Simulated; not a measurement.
**GaNi3N: computed property card**

GaNi$_{3}$N:
```
GaNi3N
1.0
    3.74476     0.00000     0.00000
    0.00000     3.74476     0.00000
    0.00000     0.00000     3.74476
Ga N Ni
1 1 3
Direct
  0.00000   0.00000   0.00000
  0.50000   0.50000   0.50000
  0.00000   0.50000   0.50000
  0.50000   0.50000   0.00000
  0.50000   0.00000   0.50000
```

Space group Pm-3m (No. 221), anti-perovskite; conventional cell a = b = c = 3.745 Å, α = β = γ = 90.00°.

Method: r²SCAN in a plane-wave PAW code. Geometry: relaxed at this level of theory. Other levels are named where they apply.

Cell and energy:

```json
{
  "volume_per_atom": "10.50 Å³",
  "density": "8.22 g/cm³",
  "Formation energy from the elements (no fitted shifts)": "-0.16 eV/atom"
}
```

Electronic structure:

```json
{
  "electronic_character": "metallic (no gap)",
  "Density of states at the Fermi level": "0.29 states/eV per atom (mean over ±0.08 eV)",
  "Gap with spin–orbit coupling": "none (metallic)"
}
```

Magnetism:

```json
{
 "magnetic_order": "non-magnetic (starting moments vanished)"
}
```

Mechanics:

```json
{
 "Bulk modulus (Birch–Murnaghan fit)": "214 GPa",
 "Pressure derivative B′": "4.7",
 "Elastic constants (relaxed ions, GPa)": "C11 = 359, C12 = 142, C44 = 53.3",
 "mechanical_stability": "stable (all eigenvalues of C positive)",
 "hill_bulk_and_shear_moduli": "214 and 71.2 GPa",
 "Young's modulus": "192 GPa",
 "Poisson's ratio": "0.35",
 "debye_temperature_from_the_elastic_constants": "450 K"
}
```

Charges:

```json
{
 "bader_charges": "Ga +0.30, N -1.24, Ni +0.32 e"
}
```

A made-up cell: these elements were put on the sites of a structure type; neither database checked (COD, Materials Project) lists it. Its standing as an ambient phase is unchecked. The cell was relaxed with r²SCAN under the symmetry of its start; whether a distortion lowers the energy is not shown. The workflow began spin-polarised and lost its moments. As this level gives no gap, shear constants depend on the k-mesh and smearing (Fermi–Dirac, 0.1 eV here). The references are the lowest solids computed at this level, not always the standard phases (solids in place of the gases). Scalar-relativistic: spin–orbit coupling is off unless named, which matters more the heavier the elements.

Potentials: the later of the program's two PAW sets.
